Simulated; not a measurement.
Given:

HfSiO4:
```cif
data_Hf4O16Si4
_chemical_formula_sum 'Hf4 Si4 O16'
_space_group_name_H-M_alt 'I41/amd :1'
_space_group_IT_number 141
_space_group_name_Hall 'I 4bw 2bw -1bw'
_cell_length_a 6.58335
_cell_length_b 6.58335
_cell_length_c 5.96696
_cell_angle_alpha 90.000
_cell_angle_beta 90.000
_cell_angle_gamma 90.000
loop_
_atom_site_label
_atom_site_type_symbol
_atom_site_symmetry_multiplicity
_atom_site_Wyckoff_symbol
_atom_site_fract_x
_atom_site_fract_y
_atom_site_fract_z
_atom_site_occupancy
Hf1 Hf 4 a 0.00000 0.00000 0.00000 1
Si1 Si 4 b 0.00000 0.00000 0.50000 1
O1 O 16 h 0.31522 0.00000 0.06810 1
```
(The calculation used a cell of 12 atoms; values per cell refer to that cell.)

This is the PBEsol-relaxed structure.

**Question.** All from DFT-PBEsol with PAW potentials, unless another level is named. Give the Born charges (a third of the trace).

**Answer.** Hf +5.07, Si +3.56, O -2.16 e.

**Question.** Give the electronic dielectric constant ε∞ (DFPT).

**Answer.** 3.92 (xx = yy), 4.16 (zz).

Space group I4_1/amd. The PBEsol relaxation kept the symmetry of its start. No spin polarisation was allowed. Spin–orbit coupling is left out wherever it is not named.

Potentials: the earlier of the program's two PAW sets. The files were generated under PBE; for other functionals the program regenerates the frozen cores, and for LDA and PBEsol the local potential too.
